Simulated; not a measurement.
**EuS2, relaxed from a fluorite start to space group I4/mmm (read at 0.02 Å)**

Level of theory: DFT, PBE+U (U_eff = 6 eV on Eu 4f), scalar-relativistic, collinear spin; plane waves to 420 eV with PAW datasets, 8×8×4 k-mesh, Gaussian smearing of 0.05 eV; PAW files: the program's generated set soft_2.

```xyz
6
Lattice="0.0000 3.0021 3.0021 8.3400 3.0021 3.0021 8.3400 6.0043 0.0000" Properties=species:S:1:pos:R:3 pbc="T T T"
Eu    0.0000    0.0000    0.0000
S     2.0853    1.5011    1.5011
S     6.2546    4.5032    4.5032
Eu    4.1700    3.0021    0.0000
S     6.2546    4.5032    1.5011
S    10.4253    7.5054    4.5032
```

The structure was built from a prototype; whether the compound forms in it isn't claimed.

Magnetic state: antiferromagnetic, site spin moments Eu 6.81, -6.81 μB.

The cell is relaxed to zero pressure at this level.

Path: Γ–X–P–N–Γ–M–S | S0–Γ | X–R | G–M, with Γ = (0.000, 0.000, 0.000), X = (0.500, 0.500, 0.000), P = (0.500, 1.000, 0.500), N = (0.500, 1.000, 1.000), M = (0.000, 1.000, 1.000), S = (0.370, 1.370, 1.370), S0 = (0.630, 0.630, 0.630), R = (0.630, 0.630, 0.259), G = (0.370, 1.370, 1.000) in reciprocal vectors of the calculation's cell.

The run's cell is 2 times the crystal's primitive cell, to hold the magnetic order, so the bands are folded: in its zone Γ = M, S = S0, which the primitive cell's zone keeps apart.

Q: Is it a metal or an insulator, and if it has a gap, where are the band edges on this path?

A: A metal: bands cross the Fermi level.

Bands as a text map, energy in eV from the Fermi level (dashes), each leg drawn with the same width, + spin up, o spin down, # both:
```
  2.86 |    #      ###  ##      # #    ##     #   ##     #       #######  #  
  2.57 |## # ###### ####           ####  #####   #     #  ####### ###      ##
  2.29 |      ######             #     ##       #       #   ######      #    
  2.00 |  #                       #   #  #    ##                         #   
  1.71 |##     ########            ###    ####           ######           ###
  1.43 |     ###########                                    ##########       
  1.14 |   ##############                                   ############     
  0.86 |####  #         #          ##########             ##   ###     ######
  0.57 | ##              #         #  ####   #           #       ##      ##  
  0.29 |##   #                    ####    #####          ###       ##     ###
  0.00 |##---#------------#------##-#------#-####-------##-#---------#----#o#
 -0.29 | #                 #    ## # ##  ## ## ###     ####               #+ 
 -0.57 |  # #              ## #####    ##     ###########             # ##   
 -0.86 |   #                #####               ########               ##    
 -1.14 |#####################################################################
 -1.43 |##################### ###################### # ######################
 -1.71 |####                #### ###########################           ######
 -2.00 |   ##            ########      ##       ########              ##     
 -2.29 |##################   ##########  #######     #  #####################
 -2.57 |###  #          ### # #### ###    ##################      ###  ## ###
 -2.86 |    #             #######     #  #      ########             ##  #   
 -3.14 | ## #              # ######    ##    #####  # ####            #  ##  
 -3.43 |## # #                  ################# ##    ####         # #  ###
 -3.71 |###               #      ############## ##     # ###      ###   #####
 -4.00 |  #######       ##        #   #  #    ##        #   ######   #####   
 -4.29 |##   #############         ###    ####           ############# #  ###
 -4.57 |    #           #                                        ##  ##      
 -4.86 |     ###########                                    #########        
        Γ      X      P      N      Γ      M      SS       ΓX      RG       M
```

These numbers lack spin–orbit coupling. The run wasn't fully tested for a lower electronic state. Site moments are of spin, integrated over atomic spheres.

Cost: the run behind this (6 atoms in its input, 2 SCF iterations) took 85 s on 2 threads of Arm Neoverse V2, with a peak memory of 1.8 GiB. Command: `dft run input.yaml --threads 2 --pin off --max-ram 2662MiB --backend cpu --events-out ev --progress --plain --runs-dir out`. The host was shared with other jobs. The program was a development build.
